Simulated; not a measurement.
Input and command of a calculation (plane waves; scalar-relativistic PAW potentials unless the input names others):

```yaml
crystal:
  lattice:
    - [5.4877099522, 0.0, 0.0]
    - [0.0, 5.4877099522, 0.0]
    - [0.0, 0.0, 5.4877099522]
  atoms:
    - { symbol: Ca, position: [0.0, 0.5, 0.5], spin: 2.0 }
    - { symbol: Ca, position: [0.5, 0.0, 0.5] }
    - { symbol: Ca, position: [0.5, 0.5, 0.0] }
    - { symbol: Sb, position: [0.0, 0.0, 0.0] }
    - { symbol: As, position: [0.5, 0.5, 0.5] }
basis:
  ecutwfc: 420
kpoints:
  mp_grid: { grid: [6, 6, 6] }
hamiltonian:
  xc: pbe
scf:
  occupations: { method: gaussian, width: 0.03 }
  max_iter: 75
output:
  forces: true
  eigenvalues: true
  stress: true
```

```bash
dft run input.yaml --threads 2 --pin off --max-ram 5120MiB --backend cpu --events-out ev --progress --plain --runs-dir out
```

Q: What is wrong with this input?

A: The program refuses it, because of a moment without spin polarisation (crystal.atoms[0].spin: not typed → 2.0). Without that key it is accepted.

Abridged log:
```
Error: inconsistent input (magnetization.spin_polarized): false but per-atom `spin:`, `per_species`, `initial_magnetization`, `magnetic_field`, or `spin_locking` is set
```